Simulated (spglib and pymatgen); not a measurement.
# ZnS: one structure

Here is the system:

```
ZnS
1.0
    3.80650     0.00000     0.00000
   -1.90325     3.29653     0.00000
    0.00000     0.00000    56.08026
Zn S
18 18
Direct
  0.00000   0.00000   0.16670
  0.00000   0.00000   0.55560
  0.33333   0.66667   0.72220
  0.66667   0.33333   0.27780
  0.00000   0.00000   0.66670
  0.33333   0.66667   0.05560
  0.66667   0.33333   0.61110
  0.66667   0.33333   0.11120
  0.66667   0.33333   0.44450
  0.33333   0.66667   0.22230
  0.66667   0.33333   0.77780
  0.66667   0.33333   0.94450
  0.33333   0.66667   0.38890
  0.00000   0.00000   0.33340
  0.33333   0.66667   0.83340
  0.00000   0.00000   0.00010
  0.33333   0.66667   0.50010
  0.00000   0.00000   0.88890
  0.66667   0.33333   0.98610
  0.33333   0.66667   0.54160
  0.33333   0.66667   0.43050
  0.00000   0.00000   0.04160
  0.66667   0.33333   0.48610
  0.66667   0.33333   0.65280
  0.66667   0.33333   0.15270
  0.33333   0.66667   0.76380
  0.00000   0.00000   0.70830
  0.66667   0.33333   0.81940
  0.00000   0.00000   0.37500
  0.00000   0.00000   0.93050
  0.00000   0.00000   0.59710
  0.33333   0.66667   0.26390
  0.33333   0.66667   0.87500
  0.33333   0.66667   0.09720
  0.66667   0.33333   0.31940
  0.00000   0.00000   0.20830
```

Problem. What is the symmetry of this crystal? Give space group, standard cell and sites.

Solution. Trigonal, point group 3m, Pearson symbol hP36; the primitive cell holds 36 atoms. Sites, in one of the equivalent choices of origin:

Space group P3m1 (No. 156); a = 3.8065 Å, b = 3.8065 Å, c = 56.0803 Å, α = 90.00°, β = 90.00°, γ = 120.00°

```tsv
atom	site	symmetry	x	y	z
Zn	1a	3m.	0.0000	0.0000	0.1667
Zn	1a	3m.	0.0000	0.0000	0.5556
Zn	1b	3m.	0.3333	0.6667	0.7222
Zn	1c	3m.	0.6667	0.3333	0.2778
Zn	1a	3m.	0.0000	0.0000	0.6667
Zn	1b	3m.	0.3333	0.6667	0.0556
Zn	1c	3m.	0.6667	0.3333	0.6111
Zn	1c	3m.	0.6667	0.3333	0.1112
Zn	1c	3m.	0.6667	0.3333	0.4445
Zn	1b	3m.	0.3333	0.6667	0.2223
Zn	1c	3m.	0.6667	0.3333	0.7778
Zn	1c	3m.	0.6667	0.3333	0.9445
Zn	1b	3m.	0.3333	0.6667	0.3889
Zn	1a	3m.	0.0000	0.0000	0.3334
Zn	1b	3m.	0.3333	0.6667	0.8334
Zn	1a	3m.	0.0000	0.0000	0.0001
Zn	1b	3m.	0.3333	0.6667	0.5001
Zn	1a	3m.	0.0000	0.0000	0.8889
S	1c	3m.	0.6667	0.3333	0.9861
S	1b	3m.	0.3333	0.6667	0.5416
S	1b	3m.	0.3333	0.6667	0.4305
S	1a	3m.	0.0000	0.0000	0.0416
S	1c	3m.	0.6667	0.3333	0.4861
S	1c	3m.	0.6667	0.3333	0.6528
S	1c	3m.	0.6667	0.3333	0.1527
S	1b	3m.	0.3333	0.6667	0.7638
S	1a	3m.	0.0000	0.0000	0.7083
S	1c	3m.	0.6667	0.3333	0.8194
S	1a	3m.	0.0000	0.0000	0.3750
S	1a	3m.	0.0000	0.0000	0.9305
S	1a	3m.	0.0000	0.0000	0.5971
S	1b	3m.	0.3333	0.6667	0.2639
S	1b	3m.	0.3333	0.6667	0.8750
S	1b	3m.	0.3333	0.6667	0.0972
S	1c	3m.	0.6667	0.3333	0.3194
S	1a	3m.	0.0000	0.0000	0.2083
```

The structure is the DFT-relaxed one (GGA, GGA+U or r2SCAN) of Materials Project entry mp-557026. Analysis: spglib and pymatgen, 0.01 Å.
